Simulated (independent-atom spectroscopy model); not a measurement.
**X-ray reflectivity of La₂O₃ / WO₃ / CeO₂ / Si**

Calculated: specular X-ray reflectivity by Parratt recursion with Névot-Croce roughness and Henke factors; no beam divergence or background; θ is the grazing angle of incidence, not 2θ. Photon energy 8047.8 eV; layers from the top.

```csv
layer,density (g/cm³),thickness (nm),roughness of its top (nm)
La₂O₃,5.69,6.24,0.64
WO₃,6.29,5.88,0.63
CeO₂,6.65,4.6,0.21
Si,2.33,substrate,0.19
```

```tsv
θ (°)	log₁₀ R
0.1	-0.04
0.15	-0.06
0.2	-0.10
0.25	-0.15
0.3	-0.27
0.35	-0.60
0.4	-1.89
0.45	-1.62
0.5	-1.39
0.55	-1.69
0.6	-2.58
0.65	-2.90
0.7	-2.30
0.75	-2.29
0.8	-2.66
0.85	-3.61
0.9	-3.54
0.95	-3.07
1	-3.12
1.05	-3.64
1.1	-5.64
1.15	-3.67
1.2	-3.35
1.25	-3.41
1.3	-3.81
1.35	-4.92
1.4	-4.28
1.45	-3.83
1.5	-3.80
1.55	-4.05
1.6	-4.68
1.65	-4.98
1.7	-4.49
1.75	-4.39
1.8	-4.63
1.85	-5.31
1.9	-5.38
1.95	-4.83
2	-4.70
2.05	-4.84
2.1	-5.16
2.15	-5.22
2.2	-4.97
2.25	-4.85
2.3	-4.91
2.35	-5.08
2.4	-5.22
2.45	-5.21
2.5	-5.17
2.55	-5.23
```

The reflectivity stays below one half from 0.35° on. Away from its ends the grid shows 9 minima deeper than 0.02 in log₁₀ R, and log₁₀ R is -5.2 at 2.55°.
